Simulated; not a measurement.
An input:

Input:
```yaml
crystal:
  lattice:
    - [4.644931, 0.0, 0.0]
    - [0.0, 4.644931, 0.0]
    - [0.0, 0.0, 29.0]
  periodic: [true, true, false]
  atoms:
    - { symbol: B, position: [0.0, 0.0, 0.5] }
    - { symbol: B, position: [0.5, 0.5, 0.5] }
    - { symbol: P, position: [0.1548415, 0.6548415, 0.5256631] }
    - { symbol: P, position: [0.8451585, 0.3451585, 0.5256631] }
    - { symbol: P, position: [0.6548415, 0.8451585, 0.4743369] }
    - { symbol: P, position: [0.3451585, 0.1548415, 0.4743369] }
kpoints:
  mp_grid: { grid: [6, 6, 1] }
basis: { xc_grid: 2 }
hamiltonian:
  xc: pbe
  pseudopotentials: { kind: paw }
scf:
  occupations: { method: gaussian, width: 0.05 }
relax:
  f_tol: 0.02
  max_steps: 150
  cell: {}
output:
  eigenvalues: true
```

Question: How many symmetry operations and irreducible k-points will the run report?

Answer: 8 operations, 10 of 36 k-points.

Question: With a cutoff of 420 eV, how many plane waves at Γ?

Answer: 12201.

It took around 100 core-seconds (rough) on shared server cores.

Space group P-42_1m (buckled pentagonal (penta-graphene)-type). The layer was typed in or built on a layer type; whether it exists free-standing was not checked. The cell was relaxed with PBE under the symmetry of its start; its stability against distortions is not shown here.

Potentials: the later of the program's two PAW sets.

The program is a plane-wave DFT code.
